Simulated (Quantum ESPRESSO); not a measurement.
## Calculated data, GaSi₄Ge₂N (made-up cell), InSi₄Ge₂N (made-up cell), GaSi₂Ge₄P (made-up cell)

Computed with Quantum ESPRESSO 7.5. Calculation on a made-up crystal cell, not a measurement: periodic Kohn-Sham density functional theory in plane waves with PseudoDojo standard norm-conserving scalar-relativistic pseudopotentials, each functional with its own files (v0.5 for PBE, v0.4.1 for LDA and PBEsol), no spin polarisation, no spin-orbit coupling, atoms not relaxed, stress positive in tension, energies less a fixed whole-eV offset for each atom's element; levels are Kohn-Sham levels at fractions of this cell's reciprocal vectors, counted from the reference band (half the neutral cell's valence electrons, rounded up) at Gamma; error bars cover cutoff and k-mesh only, not smearing or the files; added strain carries the atoms with the cell, and shear is the tensor component; each bar is the largest change over components, and at least 0.002 eV, 0.002 eV per angstrom or 0.02 GPa; energies are for the whole cell, and the offsets were chosen from early runs and are not element reference energies.

Settings shared by all entries: lattice type zincblende/diamond; functional pbe; fermi dirac smearing 0.1 eV; scf tolerance 1e-07 eV; electrons removed 0; k mesh 6 x 6 x 6, shifted by half a step.

(1) GaSi₄Ge₂N (made-up cell)

```
GaSi4Ge2N
1.0
      5.5050     0.0000     0.0000
      0.0000     5.5050     0.0000
      0.0000     0.0000     5.5050
Si Ge N Si Ga Ge Si
1 1 1 1 1 1 2
Direct
  -0.00062 -0.00892 0.00222
  -0.00096 0.49431 0.51157
  0.52102 0.01061 0.49896
  0.48558 0.48494 0.00383
  0.22995 0.24510 0.23673
  0.23528 0.74035 0.74817
  0.75313 0.24696 0.74934
  0.75250 0.76814 0.26369
```

* cutoff: 1143 eV
* pressure: -3.133 GPa
* stress xx: 3.156 GPa
* stress yy: 3.121 GPa
* stress zz: 3.122 GPa
* stress yz: 0.7396 GPa
* stress xz: 0.6644 GPa
* stress xy: -2.694 GPa
* error bar stress: 0.02615 GPa
* error bar force: 0.01145 eV/Å
* error bars from: tighter rerun of this cell

Atoms:
```
atoms element  atom site
           Si          1
           Ge          2
            N          3
           Si          4
           Ga          5
           Ge          6
           Si          7
           Si          8
```

Forces:
```
site  x (eV/Å)  y (eV/Å)  z (eV/Å)
   1     -0.85    0.1142   -0.5574
   2   -0.8371   -0.1672    -1.557
   3    0.7645    -0.289   -0.1074
   4      1.38     1.046   -0.1497
   5     1.177   -0.4193     1.313
   6      2.24     1.149    0.4503
   7    -1.846    -1.533   -0.2674
   8    -2.029   0.09902    0.8758
```

(2) InSi₄Ge₂N (made-up cell)

```
InSi4Ge2N
1.0
      5.5050     0.0000     0.0000
      0.0000     5.5050     0.0000
      0.0000     0.0000     5.5050
Si Ge N Si In Ge Si
1 1 1 1 1 1 2
Direct
  -0.00062 -0.00892 0.00222
  -0.00096 0.49431 0.51157
  0.52102 0.01061 0.49896
  0.48558 0.48494 0.00383
  0.22995 0.24510 0.23673
  0.23528 0.74035 0.74817
  0.75313 0.24696 0.74934
  0.75250 0.76814 0.26369
```

* cutoff: 1143 eV
* pressure: 2.159 GPa
* stress xx: -1.979 GPa
* stress yy: -2.237 GPa
* stress zz: -2.261 GPa
* stress yz: -0.9636 GPa
* stress xz: 1.936 GPa
* stress xy: -4.769 GPa
* error bar stress: 0.02615 GPa
* error bar force: 0.01145 eV/Å
* error bars from: tighter rerun of a related cell

Atoms:
```
atoms element  atom site
           Si          1
           Ge          2
            N          3
           Si          4
           In          5
           Ge          6
           Si          7
           Si          8
```

Forces:
```
site  x (eV/Å)  y (eV/Å)  z (eV/Å)
   1     -2.08    -1.251    -1.812
   2    -1.738    0.8107   -0.4561
   3    0.9677   -0.4053   0.03788
   4     2.619     2.223    -1.317
   5     1.892    -1.084     2.466
   6     2.195      1.12    0.4726
   7    -1.842    -1.514   -0.2625
   8    -2.014    0.1002    0.8714
```

(3) GaSi₂Ge₄P (made-up cell)

```
GaSi2Ge4P
1.0
      5.5535     0.0371     0.0224
      0.0371     5.5286     0.0266
      0.0224     0.0266     5.6136
Ge Si Ge P Ga Ge Si Ge
1 1 1 1 1 1 1 1
Direct
  -0.00867 0.01855 -0.01639
  0.02742 0.51519 0.48824
  0.51335 0.01265 0.51560
  0.50188 0.52061 -0.01785
  0.25264 0.23665 0.26337
  0.23659 0.77645 0.74490
  0.73386 0.20956 0.75600
  0.75566 0.75964 0.24795
```

- cutoff: 1088 eV
- free energy less offsets: -1.259 eV
- smearing term minus ts: -0.02715 eV
- scf iterations: 10
- pressure: 5.195 GPa
- stress xx: -5.826 GPa
- stress yy: -4.515 GPa
- stress zz: -5.244 GPa
- stress yz: -1.093 GPa
- stress xz: -3.09 GPa
- stress xy: 1.955 GPa
- error bar energy: 0.002 eV
- error bar stress: 0.02 GPa
- error bar force: 0.003506 eV/Å
- error bars from: tighter rerun of a related cell

Atoms:
```
atoms element  atom site  atom energy offset (eV)
           Ge          1                    -2430
           Si          2                     -115
           Ge          3                    -2430
            P          4                     -189
           Ga          5                    -2080
           Ge          6                    -2430
           Si          7                     -115
           Ge          8                    -2430
```

Forces:
```
site  x (eV/Å)  y (eV/Å)  z (eV/Å)
   1     1.097   -0.2115     2.526
   2    -1.461    -1.063    0.5352
   3    -1.389    -1.397    -2.101
   4  -0.02658    -1.222    0.5925
   5   0.03186     1.013    -1.085
   6    0.6382    -1.389   -0.3651
   7    0.9699     5.009  -0.04727
   8     0.139   -0.7384  -0.05584
```

(4) GaSi₂Ge₄P (made-up cell)

```
GaSi2Ge4P
1.0
      5.5535     0.0371     0.0224
      0.0371     5.5286     0.0266
      0.0224     0.0266     5.6136
Ge Si Ge P Ga Ge Si Ge
1 1 1 1 1 1 1 1
Direct
  -0.00867 0.01855 -0.01639
  0.02742 0.51519 0.48824
  0.51335 0.01265 0.51560
  0.50188 0.52061 -0.01785
  0.25264 0.23665 0.26337
  0.23659 0.77645 0.74490
  0.73383 0.21462 0.75598
  0.75566 0.75964 0.24795
```

- cutoff: 1088 eV
- stress yy: —
- stress zz: —

Atoms:
```
atoms element  atom site  atom energy offset (eV)
           Ge          1                    -2430
           Si          2                     -115
           Ge          3                    -2430
            P          4                     -189
           Ga          5                    -2080
           Ge          6                    -2430
           Si          7                     -115
           Ge          8                    -2430
```

(5) GaSi₂Ge₄P (made-up cell)

```
GaSi2Ge4P
1.0
      5.5535     0.0371     0.0224
      0.0371     5.5286     0.0266
      0.0224     0.0266     5.6136
Ge Si Ge P Ga Ge Si Ge
1 1 1 1 1 1 1 1
Direct
  -0.00867 0.01855 -0.01639
  0.02742 0.51519 0.48824
  0.51335 0.01265 0.51560
  0.50188 0.52061 -0.01785
  0.25264 0.23665 0.26337
  0.23659 0.77645 0.74490
  0.73371 0.23204 0.75590
  0.75566 0.75964 0.24795
```

* cutoff: 1088 eV
* stress xx: —
* stress xz: —

Atoms:
```
atoms element  atom site  atom energy offset (eV)
           Ge          1                    -2430
           Si          2                     -115
           Ge          3                    -2430
            P          4                     -189
           Ga          5                    -2080
           Ge          6                    -2430
           Si          7                     -115
           Ge          8                    -2430
```

(6) GaSi₂Ge₄P (made-up cell)

```
GaSi2Ge4P
1.0
      5.5535     0.0371     0.0224
      0.0371     5.5286     0.0266
      0.0224     0.0266     5.6136
Ge Si Ge P Ga Ge Si Ge
1 1 1 1 1 1 1 1
Direct
  -0.00867 0.01855 -0.01639
  0.02742 0.51519 0.48824
  0.51335 0.01265 0.51560
  0.50188 0.52061 -0.01785
  0.25264 0.23665 0.26337
  0.23659 0.77645 0.74490
  0.73369 0.23452 0.75588
  0.75566 0.75964 0.24795
```

* cutoff: 1088 eV
* stress xz: —
* stress yz: —
* stress zz: —

Atoms:
```
atoms element  atom site  atom energy offset (eV)
           Ge          1                    -2430
           Si          2                     -115
           Ge          3                    -2430
            P          4                     -189
           Ga          5                    -2080
           Ge          6                    -2430
           Si          7                     -115
           Ge          8                    -2430
```

To be estimated
1. What stress yy does the calculation give for GaSi₂Ge₄P (made-up cell) (entry 4)?
2. What stress zz does the calculation give for GaSi₂Ge₄P (made-up cell) (entry 4)?
3. Estimate the stress xx of GaSi₂Ge₄P (made-up cell) (entry 5).
4. GaSi₂Ge₄P (made-up cell) (entry 5): stress xz?
5. Give the table of forces values for GaSi₂Ge₄P (made-up cell) (entry 5).
6. Estimate the stress xz of GaSi₂Ge₄P (made-up cell) (entry 6).
7. Estimate the stress yz of GaSi₂Ge₄P (made-up cell) (entry 6).
8. GaSi₂Ge₄P (made-up cell) (entry 6): stress zz?

Answers
1. -4.457 GPa
2. -4.906 GPa
3. -4.467 GPa
4. -1.797 GPa
5. 
Forces:
```
site  x (eV/Å)  y (eV/Å)  z (eV/Å)
   1    0.5174    0.1888     2.048
   2    -1.474   -0.9886    0.5439
   3   -0.7922   -0.8828     -1.42
   4   -0.1717    -1.029    0.7303
   5   0.02587     0.868    -1.086
   6    0.6531     -1.24   -0.4008
   7     1.063     3.671   -0.3448
   8    0.1785   -0.5875  -0.07034
```
6. -1.666 GPa
7. -1.002 GPa
8. -3.797 GPa

Further results for GaSi₂Ge₄P (made-up cell) (entry 4):

* free energy less offsets: -1.395 eV
* smearing term minus ts: -0.02621 eV
* scf iterations: 10
* pressure: 4.948 GPa
* stress xx: -5.48 GPa
* stress yz: -1.065 GPa
* stress xz: -2.782 GPa
* stress xy: 1.988 GPa
* error bar energy: 0.002 eV
* error bar stress: 0.02 GPa
* error bar force: 0.003506 eV/Å
* error bars from: tighter rerun of a related cell

Forces:
```
site  x (eV/Å)  y (eV/Å)  z (eV/Å)
   1    0.9573    -0.124     2.411
   2    -1.466    -1.051    0.5386
   3    -1.244    -1.282    -1.935
   4  -0.05412    -1.188    0.6186
   5   0.03049    0.9818    -1.085
   6    0.6416    -1.356   -0.3742
   7    0.9859     4.724   -0.1155
   8    0.1491   -0.7046  -0.05874
```

Further results for GaSi₂Ge₄P (made-up cell) (entry 5):

* free energy less offsets: -1.8 eV
* smearing term minus ts: -0.02329 eV
* scf iterations: 10
* pressure: 4.213 GPa
* stress yy: -4.257 GPa
* stress zz: -3.916 GPa
* stress yz: -1.006 GPa
* stress xy: 2.113 GPa
* error bar energy: 0.002 eV
* error bar stress: 0.02 GPa
* error bar force: 0.003506 eV/Å
* error bars from: tighter rerun of a related cell

Further results for GaSi₂Ge₄P (made-up cell) (entry 6):

- free energy less offsets: -1.849 eV
- smearing term minus ts: -0.02292 eV
- scf iterations: 10
- pressure: 4.124 GPa
- stress xx: -4.345 GPa
- stress yy: -4.23 GPa
- stress xy: 2.133 GPa
- error bar energy: 0.002 eV
- error bar stress: 0.02 GPa
- error bar force: 0.003506 eV/Å
- error bars from: tighter rerun of a related cell

Forces:
```
site  x (eV/Å)  y (eV/Å)  z (eV/Å)
   1    0.4602    0.2341         2
   2    -1.474   -0.9769    0.5438
   3   -0.7336    -0.826    -1.354
   4   -0.1917    -1.001    0.7492
   5   0.02522    0.8509    -1.086
   6    0.6547    -1.223    -0.404
   7     1.077     3.514   -0.3773
   8    0.1819    -0.571  -0.07208
```
